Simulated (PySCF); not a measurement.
# Data sheet of the germyl cation GeH3+ (charge +1, singlet, planar D3h; SMILES [GeH3+])

**Molecular properties.** Highest occupied level: -17.09 eV (B3LYP/def2-TZVPD, PySCF) [1]. Highest occupied level: -18.45 eV (M06-2X/def2-TZVPD, PySCF) [2]. Highest occupied level: -15.98 eV (PBE/def2-TZVPD, PySCF) [2]. Highest occupied level: -16.32 eV (r2SCAN/def2-TZVPD, PySCF) [1]. Highest occupied level: -19.76 eV (ωB97X/def2-TZVPD, PySCF) [2]. Mean static polarisability: 22.8 bohr³ (B3LYP/def2-TZVPD, PySCF) [1]. Mean static polarisability: 22.3 bohr³ (M06-2X/def2-TZVPD, PySCF) [2]. Mean static polarisability: 22.9 bohr³ (PBE/def2-TZVPD, PySCF) [2]. Mean static polarisability: 22.6 bohr³ (r2SCAN/def2-TZVPD, PySCF) [1]. Mean static polarisability: 22.4 bohr³ (ωB97X/def2-TZVPD, PySCF) [2]. Orbital gap: 6.67 eV (B3LYP/def2-TZVPD, PySCF) [1]. Orbital gap: 9.25 eV (M06-2X/def2-TZVPD, PySCF) [2]. Orbital gap: 4.91 eV (PBE/def2-TZVPD, PySCF) [2]. Orbital gap: 5.57 eV (r2SCAN/def2-TZVPD, PySCF) [1]. Orbital gap: 11.89 eV (ωB97X/def2-TZVPD, PySCF) [2].

[1] gas phase, geometry PBE0-D3(BJ)/def2-TZVPD. [2] gas phase, geometry r2SCAN-D4/def2-TZVPD.

Each value carries the errors of the level beside it; levels differ from row to row.
